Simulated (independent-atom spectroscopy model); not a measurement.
## Li₄V₅O₁₀: electron-excited X-ray lines

Material: Li₄V₅O₁₀, density 3.866 g/cm³ (from a DFT-relaxed cell). Calculated thin-foil intensities (RBEB ionisation, xraylib yields and rates) for an ideal detector. Only a fixed set of main lines is modelled (Kα, Kβ; from Sc Lℓ, Lη, Lα, Lβ1-4,6,15, Lγ1-3; from Gd Mα and Mβ, which are rough), and Siegbahn partners within 80 eV are merged at their weighted mean. Lines under 0.5 % are left out.

Conditions: 80 keV beam, spectrum up to 20 keV.

| energy (keV) | assignment | relative intensity |
| --- | --- | --- |
| 0.446 | V Lℓ | 9.5 |
| 0.454 | V Lη | 3.2 |
| 0.511 | V Lα1,2 | 38.0 |
| 0.518 | V Lβ1 | 13.3 |
| 0.525 | O Kα1,2 | 100.0 |
| 0.590 | V Lβ3,4 | 3.3 |
| 4.950 | V Kα1,2 | 87.3 |
| 5.427 | V Kβ1,3 | 11.5 |

No peak is listed for Li: its lines are not excited, lie outside the range or fall under the cut.
